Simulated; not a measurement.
## Fields on a plane of LiTaO3 (LiNbO3 type, space group R3c)

```xyz
10
Lattice="2.5683 1.4828 4.6003 -2.5683 1.4828 4.6003 0.0000 -2.9656 4.6003" Properties=species:S:1:pos:R:3 pbc="T T T"
Li     0.0000     0.0000     9.7272
Li     0.0000     0.0000     2.8268
Ta     0.0000     0.0000    13.6334
Ta     0.0000     0.0000     6.7329
O     -0.6404     1.4369     8.0829
O      1.5646    -0.1638     8.0829
O     -0.9242    -1.2731     8.0829
O      1.0037     1.3190     5.7827
O      0.6404    -1.5287     5.7827
O     -1.6442     0.2097     5.7827
```

The slice is a (1 -1 0 2) plane (indices of the conventional cell) through the point (0.205, 0.205, 0.205) (fractional), spanned by u = [1 0 -1] and v = [010] in vectors of this cell: u (5.14 Å) and v (5.47 Å, at 90° to u). It covers one period; positions are fractions (u, v).

Atoms on it: Li at (0.50, 0.50); Li at (0.00, 0.00). Other atoms lie within 1 Å of the plane.

Calculation: r2SCAN (plane waves to 500 eV, PAW, scalar-relativistic). k mesh 8×8×8. Inside the PAW spheres the values are not all-electron values, and peaks at nuclei hang on which shells count as valence. LiTaO3 is run without spin polarisation. LiTaO3 was relaxed with its symmetry unable to fall. Spin-orbit coupling is left out, though Ta is heavy.

| v \ u | 0.00 | 0.16 | 0.32 | 0.47 | 0.63 | 0.79 | 0.95 |
|---|---|---|---|---|---|---|---|
| 0.90 | -0.2 | -1.2 | -1.0 | -1.0 | -0.8 | -1.2 | -0.5 |
| 0.80 | -0.9 | -1.0 | -0.6 | -1.1 | -1.4 | -0.9 | -0.8 |
| 0.70 | -0.3 | -1.0 | -0.7 | -1.2 | -1.2 | 0.0 | 0.1 |
| 0.60 | 0.1 | -1.1 | -1.1 | -0.3 | -0.9 | 0.4 | 0.5 |
| 0.50 | -0.3 | -1.2 | -1.3 | 0.9 | -0.8 | -0.1 | 0.0 |
| 0.40 | -1.0 | -1.0 | -1.1 | -0.3 | -1.2 | -1.0 | -0.9 |
| 0.30 | -1.2 | -0.7 | -0.9 | -1.0 | -0.7 | -1.2 | -1.4 |
| 0.20 | -1.3 | -0.7 | -0.9 | -0.5 | 0.3 | -0.6 | -1.4 |
| 0.10 | -0.2 | -1.1 | -1.2 | -0.2 | 0.7 | -0.3 | -0.6 |
| 0.00 | 1.0 | -1.2 | -1.2 | -0.5 | 0.2 | -0.6 | 0.7 |

Values: log₁₀ of the valence density in e/Å³. The scale is logarithmic, as a density can span decades between atoms and voids.

```
|00000000000000000000112222110000000000|
|00000000000000000000000000000000000000|
|00000000001111000000000000000000000000|
|00000000111111110000000000000000111100|
|00000000001111110000000000001122333322|
|11000000000011000000000000002255999955|
|33000000000000000000000000112277999977|
|33110000000000000000000000112255332266|
|33110000000000000000000000002244668877|
|22000000000000000000000000001133557755|
|00000000000000000000000000000011222211|
|00000000000000000000000000000000000000|
|00000000111100000000000000000000000000|
|00000011111100000000001111110000000000|
|00000011111100000000113333221100000000|
|00000000110000000011337799773311000000|
|00000000000000000011558899994411000000|
|00000000000000000022555511554411000000|
|00000000000000000022558877553311000000|
|00000000000000000011336666442200000000|
```
Scale: ten equal steps from 0.000 (start of '0') to 0.116 (end of '9'), in the order '0123456789'. Values: density of the highest valence band (whole band, smooth part) in e/Å³. The map has 19 points along u (two characters each, u = 0 at the left) and 20 along v (v = 0 in the bottom row).
